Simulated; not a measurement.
Input:

SiNF:
```
SiNF
1.0
    2.88723     0.00000     0.00000
   -1.44361     2.50041     0.00000
    0.00000     0.00000     4.57100
Si N F
1 1 1
Cartesian
  0.00000   0.00000   1.66966
  1.44361   0.83347   1.24026
  0.00000   0.00000   3.26854
```

This is the LDA-relaxed structure.

All from the unnamed program at the LDA level (PAW), unless another level is named. Give the electron effective mass.

0.28, 0.72, 10 mₑ (principal values).

Next, the hole effective mass?

1.5, 1.9, 1.9 mₑ (principal values).

Give the band gap.

4.77 eV (indirect).

And the valence-band maximum?

at H.

Space group P3m1. The start of the workflow was typed in or built on a structure type; neither database checked (COD, Materials Project) lists it. Whether it is the stable phase at ambient conditions was not checked. The cell was relaxed with LDA under the symmetry of its start; whether a distortion lowers the energy is not shown. The volume moved by -28 % from the start of the relaxation. A crystal of weakly bound layers computed without a dispersion correction: the cell and the soft elastic constants depend strongly on that.

Potentials: the earlier of the program's two PAW sets. The files were generated under PBE; for other functionals the program regenerates the frozen cores, and for LDA and PBEsol the local potential too.
